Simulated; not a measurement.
Input file for the program:

Input:
```yaml
crystal:
  lattice:
    - [2.1122147576, 1.2194877589, 3.4495377319]
    - [-2.1122147576, 1.2194877589, 3.4495377319]
    - [0.0, -2.4389755178, 3.4495377319]
  atoms:
    - { symbol: Pb, position: [0.2496562031, 0.2496562031, 0.2496562031] }
    - { symbol: S, position: [0.7503437969, 0.7503437969, 0.7503437969] }
kpoints:
  mp_grid: { grid: [7, 7, 7] }
hamiltonian:
  xc: r2scan
  pseudopotentials: { kind: paw }
scf:
  occupations: { method: fixed }
output:
  optics: { e_range: [0.0, 15.0], de: 0.05, sigma: 0.1, bands: { spectra_wanted_up_to: 12 eV } }
```

Output (shortened):

```
output.optics: the spectra are integrated over the Brillouin zone by k·p interpolation around the k-points, where levels, occupations, output.optics.sigma and …
Pseudopotential: Pb, paw, valence charge 14
Pseudopotential: S, paw, valence charge 6
Functional definition: r2SCAN
Crystal: 2 atoms, lattice volume = 53.312 Å³
Basis set: ecut = 500 eV, 1363 PW (Γ), exchange–correlation on 128×128×128 points (64 copies of the dense FFT grid, shifted against one another)
Bands: 14, of which v1, the nominal top of the filled ones, is band 10 counted from 1 (9 counted from 0)
Symmetry: 6 space group operations
Space group: R3m (ITA 160), of the structure as read, at distance tolerance 3.8e-5 Å
k-points: 44 of 343 (time reversal used)
SCF iter   1: F=—  HF=-12827.998518 eV  |F-HF|=—  |Δ(HF+E_count)|=         —  Δρ=6.13e-3  dr2=1.38e-2  dr2_τ=2.97e-3  ethr=1.77e-3  ⟨swp⟩=5.0  Hψ=3057  notcnv=0  defer=77
preconditioner: auto → none
SCF iter   2: F=—  HF=-12828.003228 eV  |F-HF|=—  |Δ(HF+E_count)|=   4.71e-3  Δρ=2.07e-3  dr2=1.83e-3  dr2_τ=1.00e-4  ethr=6.92e-5  ⟨swp⟩=2.0  Hψ=1506  notcnv=0  defer=80
SCF iter   3: F=—  HF=-12828.003324 eV  |F-HF|=—  |Δ(HF+E_count)|=   9.61e-5  Δρ=7.50e-4  dr2=2.31e-4  dr2_τ=1.27e-5  ethr=9.14e-6  ⟨swp⟩=2.6  Hψ=894  notcnv=0  defer=80
SCF iter   4: F=—  HF=-12828.003312 eV  |F-HF|=—  |Δ(HF+E_count)|=   1.17e-5  Δρ=2.62e-4  dr2=5.87e-5  dr2_τ=5.38e-6  ethr=1.16e-6  ⟨swp⟩=2.5  Hψ=1005  notcnv=0  defer=80
SCF iter   5: F=—  HF=-12828.003303 eV  |F-HF|=—  |Δ(HF+E_count)|=   9.49e-6  Δρ=5.92e-5  dr2=7.08e-7  dr2_τ=3.38e-8  ethr=2.94e-7  ⟨swp⟩=2.1  Hψ=772  notcnv=0  defer=48
SCF iter   6: F=—  HF=-12828.003308 eV  |F-HF|=—  |Δ(HF+E_count)|=   5.23e-6  Δρ=9.08e-6  dr2=7.95e-8  dr2_τ=3.06e-9  ethr=3.54e-9  ⟨swp⟩=2.0  Hψ=844  notcnv=0  defer=6
SCF iter   7: F=—  HF=-12828.003308 eV  |F-HF|=—  |Δ(HF+E_count)|=   1.09e-8  Δρ=1.31e-6  dr2=8.56e-10  dr2_τ=4.30e-11  ethr=3.98e-10  ⟨swp⟩=2.2  Hψ=868  notcnv=0  defer=6
SCF iter   8: F=—  HF=-12828.003308 eV  |F-HF|=—  |Δ(HF+E_count)|=  2.15e-10  Δρ=4.91e-7  dr2=1.58e-10  dr2_τ=9.80e-12  ethr=4.28e-12  ⟨swp⟩=2.0  Hψ=1056  notcnv=0  defer=6
SCF iter   9: F=-12828.003308 eV  HF=-12828.003308 eV  |F-HF|=5.46e-12  |Δ(HF+E_count)|=  1.82e-12  Δρ=7.94e-8  dr2=3.77e-12  dr2_τ=1.15e-13  ethr=1.00e-12  ⟨swp⟩=3.5  Hψ=3035  notcnv=0
SCF 1 converged in 9 iterations: F = -12828.003308 eV  dr2 = 3.77e-12
NSCF: frozen V_eff on 44 k-points
Optics k sum: 0 of 44 k-points
Optics k sum: 3 of 44 k-points
Optics k sum: 5 of 44 k-points
Optics k sum: 7 of 44 k-points
Optics k sum: 9 of 44 k-points
Optics k sum: 11 of 44 k-points
Optics k sum: 14 of 44 k-points
Optics k sum: 16 of 44 k-points
Optics k sum: 18 of 44 k-points
Optics k sum: 20 of 44 k-points
Optics k sum: 22 of 44 k-points
Optics k sum: 25 of 44 k-points
Optics k sum: 27 of 44 k-points
Optics k sum: 29 of 44 k-points
Optics k sum: 31 of 44 k-points
Optics k sum: 33 of 44 k-points
Optics k sum: 36 of 44 k-points
Optics k sum: 38 of 44 k-points
Optics k sum: 40 of 44 k-points
Optics k sum: 42 of 44 k-points
Optics k sum: 44 of 44 k-points
Optics k sum: 0 of 44 k-points
Optics k sum: 3 of 44 k-points
Optics k sum: 5 of 44 k-points
Optics k sum: 7 of 44 k-points
Optics k sum: 9 of 44 k-points
Optics k sum: 11 of 44 k-points
Optics k sum: 14 of 44 k-points
Optics k sum: 16 of 44 k-points
Optics k sum: 18 of 44 k-points
Optics k sum: 20 of 44 k-points
Optics k sum: 22 of 44 k-points
Optics k sum: 25 of 44 k-points
Optics k sum: 27 of 44 k-points
Optics k sum: 29 of 44 k-points
Optics k sum: 31 of 44 k-points
Optics k sum: 33 of 44 k-points
Optics k sum: 36 of 44 k-points
Optics k sum: 38 of 44 k-points
Optics k sum: 40 of 44 k-points
Optics k sum: 42 of 44 k-points
Optics k sum: 44 of 44 k-points
NSCF: frozen V_eff on 1 k-points
NSCF: frozen V_eff on 1 k-points
NSCF: frozen V_eff on 1 k-points
NSCF: frozen V_eff on 1 k-points
NSCF: frozen V_eff on 1 k-points
output.optics: what the bands over the 26 summed would add to eps1, eps2 and the energy-loss function is held between a lower and an upper bound (7 Lanczos …
SCF converged after 9 iterations
Free energy (F): -12828.003308 eV
Harris-Foulkes:  -12828.003308 eV  (|F-HF|=5.46e-12)
Internal energy: -12828.003308 eV  (E = F + TS)
E sigma→0 (E₀):  -12828.003308 eV
Fermi energy:    7.770246 eV
--- Per-component energies (eV) ---
  E_band       = -72.075800
  E_kinetic    = 392.361314
  E_local      = -1238.887838  (includes V_loc(G=0)·N_el)
  E_nonlocal   = 379.080735
  E_hartree    = 481.886095
  E_xc         = -300.595984
  E_vxc        = -239.966253  (∫ρ·V_xc dr)
  E_paw        = -11040.221753  (= ΣΔE_a)
  E_vpaw       = -343.332949  (= ΣTr[D̂ρ^β])
  E_aug_tail   = 0.000020  (compensation charges beyond the density's cutoff)
  E_vtau       = 14.896916  (kinetic-family band-sum trace: ∫τ·v_τ [+ j·A + Jᵃ·Aᵃ] dr)
  E_ewald      = -1502.481632
  E_core_change = 0.855736  (= ΣΔE_core)
  E_smearing   =  0.000000  (= −TS)
  E_closure    = 0.000000  (closes the sum)
  Σ components = -12828.003308   (vs F -12828.003308, Δ=0.00e0)
  [band-id]    e_kinetic+e_local+e_nonlocal+2·e_hartree+e_vxc+e_vpaw+e_augmentation_tail+e_vtau = -72.075866   (vs E_band -72.075800, Δ=-6.62e-5)
--- Band table (eV; the first three rows and the last of 44) ---
  k-point 0: bands = ["-9.4783", "-9.4783", "-9.4783", "-9.4569", "-9.4569", "-6.0271", "1.8574", "5.7641", "5.7646", "5.7646", "13.4813", "13.4817", "13.4817", "15.1451"]
  k-point 1: bands = ["-9.4774", "-9.4747", "-9.4747", "-9.4583", "-9.4583", "-5.8569", "1.2634", "5.8192", "5.8196", "6.2188", "12.0190", "12.5242", "12.5242", "15.0636"]
  k-point 2: bands = ["-9.4809", "-9.4809", "-9.4759", "-9.4471", "-9.4471", "-5.4032", "0.0989", "5.9684", "5.9687", "7.0319", "10.2088", "11.1710", "11.1713", "15.4379"]
  k-point 43: bands = ["-9.5062", "-9.4825", "-9.4697", "-9.4421", "-9.4340", "-4.7344", "-0.8031", "5.0582", "5.9062", "7.0914", "9.5234", "10.6401", "11.6390", "16.6675"]
```

Cost: roughly 70 core-seconds on shared cores.

The cell lies within 0.08 Å of space group Fm-3m (rock salt), so the lower symmetry may be a remainder of the relaxation. The cell was relaxed with r²SCAN under the symmetry of its start. Scalar-relativistic: spin–orbit coupling is off unless named, which matters more the heavier the elements.

Potentials: the later of the program's two PAW sets.

The program is a plane-wave DFT code.
